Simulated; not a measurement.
Input:

Input:
```yaml
crystal:
  lattice:
    - [-1.9622241841, 1.9622241841, 5.8330438588]
    - [1.9622241841, -1.9622241841, 5.8330438588]
    - [1.9622241841, 1.9622241841, -5.8330438588]
  atoms:
    - { symbol: Sr, position: [0.0, 0.0, 0.0] }
    - { symbol: Fe, position: [0.25, 0.75, 0.5] }
    - { symbol: Fe, position: [0.75, 0.25, 0.5] }
    - { symbol: As, position: [0.648873034, 0.648873034, 0.0] }
    - { symbol: As, position: [0.351126966, 0.351126966, 0.0] }
kpoints:
  mp_grid: { grid: [15, 15, 15] }
hamiltonian:
  xc: r2scan
  pseudopotentials: { kind: paw }
scf:
  occupations: { method: gaussian, width: 0.05 }
relax:
  f_tol: 0.01
  max_steps: 60
  cell: { stress_tol: 0.015 }
output: { eigenvalues: true }
```

Output (shortened):

```
basis.fft_grid_basis auto: the FFT boxes are laid along the combinations [[1, 0, 1], [0, 1, 1], [0, 0, 1]] of the cell's own vectors, 3.924, 3.924 and 6.459 Å …
Pseudopotential: Sr, paw, valence charge 10
Pseudopotential: Fe, paw, valence charge 16
Pseudopotential: As, paw, valence charge 15
Functional definition: r2SCAN
Crystal: 5 atoms, lattice volume = 89.836 Å³
Basis set: ecut = 500 eV, 2293 PW (Γ), FFT grids on a1+a3, a2+a3, a3, exchange–correlation on 120×120×192 points (64 copies of the dense FFT grid, shifted against one another)
Bands: 44, of which v1, the nominal top of the filled ones, is band 36 counted from 1 (35 counted from 0)
Symmetry: 16 space group operations
Space group: I4/mmm (ITA 139), of the structure as read, at distance tolerance 4.5e-5 Å
k-points: 288 of 3375
SCF iter   1: F=—  HF=-22257.914295 eV  |F-HF|=—  |Δ(HF+E_count)|=         —  Δρ=9.40e-3  dr2=1.65e-1  dr2_τ=1.26e-1  ethr=1.77e-3  ⟨swp⟩=7.9  Hψ=55670  notcnv=0  defer=21
preconditioner: auto → Kerker (q_TF=auto, 2.629 Å⁻¹)
SCF iter   2: F=—  HF=-22258.104479 eV  |F-HF|=—  |Δ(HF+E_count)|=   1.90e-1  Δρ=5.60e-3  dr2=3.27e-2  dr2_τ=9.11e-4  ethr=2.29e-4  ⟨swp⟩=2.4  Hψ=20709  notcnv=0  defer=872
SCF iter   3: F=—  HF=-22258.104611 eV  |F-HF|=—  |Δ(HF+E_count)|=   1.32e-4  Δρ=7.38e-3  dr2=7.36e-2  dr2_τ=4.14e-4  ethr=4.55e-5  ⟨swp⟩=2.5  Hψ=23754  notcnv=0  defer=872
SCF iter   4: F=—  HF=-22258.097561 eV  |F-HF|=—  |Δ(HF+E_count)|=   7.05e-3  Δρ=1.74e-3  dr2=6.67e-3  dr2_τ=4.70e-5  ethr=4.55e-5  ⟨swp⟩=2.1  Hψ=15717  notcnv=0  defer=872
SCF iter   5: F=—  HF=-22258.096427 eV  |F-HF|=—  |Δ(HF+E_count)|=   1.13e-3  Δρ=1.54e-3  dr2=2.11e-3  dr2_τ=6.82e-5  ethr=9.26e-6  ⟨swp⟩=2.0  Hψ=16606  notcnv=0  defer=872
SCF iter   6: F=—  HF=-22258.096179 eV  |F-HF|=—  |Δ(HF+E_count)|=   2.48e-4  Δρ=3.91e-4  dr2=2.55e-4  dr2_τ=7.94e-6  ethr=2.93e-6  ⟨swp⟩=2.0  Hψ=15504  notcnv=0  defer=872
SCF iter   7: F=—  HF=-22258.096179 eV  |F-HF|=—  |Δ(HF+E_count)|=   6.19e-7  Δρ=4.07e-4  dr2=1.79e-4  dr2_τ=1.67e-6  ethr=3.55e-7  ⟨swp⟩=2.2  Hψ=21677  notcnv=0  defer=872
SCF iter   8: F=—  HF=-22258.096181 eV  |F-HF|=—  |Δ(HF+E_count)|=   1.60e-6  Δρ=6.73e-5  dr2=6.06e-6  dr2_τ=4.94e-8  ethr=2.49e-7  ⟨swp⟩=2.0  Hψ=13443  notcnv=0  defer=872
SCF iter  12: F=-22258.096181 eV  HF=-22258.096181 eV  |F-HF|=4.31e-8  |Δ(HF+E_count)|=  7.28e-12  Δρ=6.77e-6  dr2=3.98e-8  dr2_τ=3.83e-10  ethr=1.39e-10  ⟨swp⟩=11.4  Hψ=56834  notcnv=0
SCF 1 converged in 12 iterations: F = -22258.096181 eV  dr2 = 3.98e-8
relax step   1: F+E_penalty+E_count = -22258.09618059 eV  Δ(F+E_penalty+E_count) = +0.000e0 eV  max|allowed force component| = 5.052e-3 eV/Å  Δτ_max = 0.0000 Å  P = -0.007 GPa  Ω = 89.836 Å³  (12 SCF iters, dr2 threshold 1.00e-7 eV, accepted)
Crystal: 5 atoms, lattice volume = 89.836 Å³
iter 1 solved again at ethr=1.25e-5 eV; its pass at ethr=3.10e-3 eV (dr2=8.97e-3 eV) is discarded
SCF iter   1: F=—  HF=-22258.096171 eV  |F-HF|=—  |Δ(HF+E_count)|=         —  Δρ=8.91e-6  dr2=8.51e-8  dr2_τ=3.21e-8  ethr=1.25e-5  ⟨swp⟩=2.3  Hψ=78972  notcnv=0
preconditioner: auto → Kerker (q_TF=auto, 2.629 Å⁻¹)
SCF iter   2: F=—  HF=-22258.096181 eV  |F-HF|=—  |Δ(HF+E_count)|=   9.39e-6  Δρ=3.85e-6  dr2=1.03e-8  dr2_τ=3.22e-8  ethr=1.18e-10  ⟨swp⟩=4.9  Hψ=43956  notcnv=0
SCF iter   3: F=—  HF=-22258.096181 eV  |F-HF|=—  |Δ(HF+E_count)|=  5.28e-10  Δρ=2.46e-6  dr2=4.77e-9  dr2_τ=1.76e-9  ethr=1.43e-11  ⟨swp⟩=2.7  Hψ=21035  notcnv=0
SCF iter   4: F=—  HF=-22258.096181 eV  |F-HF|=—  |Δ(HF+E_count)|=  1.86e-10  Δρ=1.85e-6  dr2=3.02e-9  dr2_τ=7.80e-10  ethr=6.63e-12  ⟨swp⟩=1.0  Hψ=12683  notcnv=0
SCF iter   5: F=—  HF=-22258.096181 eV  |F-HF|=—  |Δ(HF+E_count)|=  2.40e-10  Δρ=8.59e-7  dr2=7.82e-10  dr2_τ=1.24e-11  ethr=4.19e-12  ⟨swp⟩=2.0  Hψ=20717  notcnv=0
SCF iter   6: F=—  HF=-22258.096181 eV  |F-HF|=—  |Δ(HF+E_count)|=  9.09e-11  Δρ=3.01e-7  dr2=1.60e-10  dr2_τ=1.81e-11  ethr=1.09e-12  ⟨swp⟩=2.0  Hψ=20290  notcnv=0
SCF iter   7: F=—  HF=-22258.096181 eV  |F-HF|=—  |Δ(HF+E_count)|=    0.00e0  Δρ=1.37e-7  dr2=1.53e-11  dr2_τ=7.52e-13  ethr=1.00e-12  ⟨swp⟩=2.0  Hψ=15257  notcnv=0
SCF iter   8: F=-22258.096181 eV  HF=-22258.096181 eV  |F-HF|=3.64e-12  |Δ(HF+E_count)|=    0.00e0  Δρ=5.47e-8  dr2=3.38e-12  dr2_τ=9.99e-13  ethr=1.00e-12  ⟨swp⟩=6.4  Hψ=58176  notcnv=0
SCF 2 converged in 8 iterations: F = -22258.096181 eV  dr2 = 3.38e-12
relax step   2: F+E_penalty+E_count = -22258.09618063 eV  Δ(F+E_penalty+E_count) = -3.765e-8 eV  max|allowed force component| = 5.082e-3 eV/Å  Δτ_max = 0.0000 Å  P = -0.006 GPa  Ω = 89.836 Å³  stress off target by 6.86e-3 GPa  SCF on the basis re-selected at …
basis re-selected at this cell: Δ(F+E_penalty+E_count) = -3.765e-8 eV, ΔP = +0.000 GPa vs the last step
the relaxation is at rest under the 16 symmetry operations that the run kept from its start: a minimum is not shown …
SCF converged after 8 iterations
Free energy (F): -22258.096181 eV
Harris-Foulkes:  -22258.096181 eV  (|F-HF|=3.64e-12)
Internal energy: -22258.093049 eV  (E = F + TS)
E sigma→0 (E₀):  -22258.094615 eV
Entropy (-TS):   -0.003131 eV (-0.626 meV/atom)
Fermi energy:    13.261432 eV
--- Per-component energies (eV) ---
  E_band       = -1075.649813
  E_kinetic    = 1169.900466
  E_local      = -11057.591308  (includes V_loc(G=0)·N_el)
  E_nonlocal   = -697.638821
  E_hartree    = 5201.082173
  E_xc         = -542.901111
  E_vxc        = -689.431237  (∫ρ·V_xc dr)
  E_paw        = -9168.896952  (= ΣΔE_a)
  E_vpaw       = -245.984945  (= ΣTr[D̂ρ^β])
  E_aug_tail   = 0.000515  (compensation charges beyond the density's cutoff)
  E_vtau       = 42.931341  (kinetic-family band-sum trace: ∫τ·v_τ [+ j·A + Jᵃ·Aᵃ] dr)
  E_ewald      = -7158.408210
  E_core_change = -3.639802  (= ΣΔE_core)
  E_smearing   = -0.003131  (= −TS)
  E_closure    = 0.000000  (closes the sum)
  Σ components = -22258.096181   (vs F -22258.096181, Δ=0.00e0)
  [band-id]    e_kinetic+e_local+e_nonlocal+2·e_hartree+e_vxc+e_vpaw+e_augmentation_tail+e_vtau = -1075.649643   (vs E_band -1075.649813, Δ=1.70e-4)
--- Forces (eV/Å), atoms counted from 1 ---
  atom   1  Sr     0.00000000     0.00000000     0.00000000
  atom   2  Fe     0.00000000     0.00000000     0.00000000
  atom   3  Fe     0.00000000     0.00000000     0.00000000
  atom   4  As     0.00000000     0.00000000     0.00508203
  atom   5  As     0.00000000     0.00000000    -0.00508203
  max |Σ_I F_I| component: 1.04e-17 eV/Å
--- Stress (GPa, compression-positive) ---
       -0.006864       0.000000       0.000000
        0.000000      -0.006864       0.000000
        0.000000       0.000000      -0.005239
  P = ⅓ Tr σ = -0.0063 GPa (-0.063 kbar)
--- Band table (eV; the first three rows and the last of 288) ---
  k-point 0: bands = ["-76.4720", "-76.4555", "-41.3362", "-41.3362", "-41.2495", "-41.2495", "-41.1001", "-41.0801", "-23.6758", "-23.0045", "-23.0045", "-23.0042", "-23.0042", "-22.9973", "-22.9938", "-22.9931", "-22.9892", "-22.9753", "-22.9721", …
  k-point 1: bands = ["-76.4716", "-76.4559", "-41.3367", "-41.3321", "-41.2538", "-41.2491", "-41.0996", "-41.0805", "-23.6745", "-23.0047", "-23.0045", "-23.0044", "-23.0043", "-22.9973", "-22.9938", "-22.9929", "-22.9892", "-22.9752", "-22.9722", …
  k-point 2: bands = ["-76.4706", "-76.4568", "-41.3382", "-41.3205", "-41.2659", "-41.2481", "-41.0983", "-41.0816", "-23.6708", "-23.0053", "-23.0048", "-23.0045", "-23.0045", "-22.9973", "-22.9937", "-22.9922", "-22.9891", "-22.9750", "-22.9724", …
  k-point 287: bands = ["-76.4718", "-76.4557", "-41.3353", "-41.3353", "-41.2505", "-41.2505", "-41.0998", "-41.0803", "-23.6750", "-23.0056", "-23.0056", "-23.0033", "-23.0031", "-22.9978", "-22.9933", "-22.9931", "-22.9891", "-22.9751", "-22.9723", …
--- Relaxed structure (1 steps of the walk, 1 accepted, 1 SCFs on fresh bases) ---
  F+E_penalty+E_count = -22258.09618063 eV   max|allowed force component| = 5.082e-3 eV/Å   (the final SCF, on the basis selected at the relaxed cell)
  cell:  # Å, volume = 89.8364 Å³
    - [-1.9622241841, 1.9622241841, 5.8330438588]
    - [1.9622241841, -1.9622241841, 5.8330438588]
    - [1.9622241841, 1.9622241841, -5.8330438588]
  atoms:
    - { symbol: Sr, position: [0.0, 0.0, 0.0] }
    - { symbol: Fe, position: [0.24999999999999994, 0.75, 0.5] }
    - { symbol: Fe, position: [0.75, 0.24999999999999994, 0.5] }
    - { symbol: As, position: [0.6488730339999997, 0.6488730339999997, 0.0] }
    - { symbol: As, position: [0.35112696599999993, 0.35112696599999993, 0.0] }
```

Cost: roughly 6 core-minutes on shared cores.

The workflow started from a Materials Project entry (that database holds measured and hypothetical structures alike); the Crystallography Open Database files this formula in space group No. 139, but the cells were not matched. Whether it is the stable phase at ambient conditions was not checked. Symmetry was held in the r²SCAN relaxation; whether a distortion lowers the energy is not shown. The run is not spin-polarised, whereas SrFe₂As₂ orders as a stripe antiferromagnet with an orthorhombic distortion at low temperature: the cell, energy and bands here are those of a constrained non-magnetic state, not of the ground state. Scalar-relativistic: spin–orbit coupling is off unless named, which matters more the heavier the elements.

Potentials: the later of the program's two PAW sets.

The program is a plane-wave DFT code.
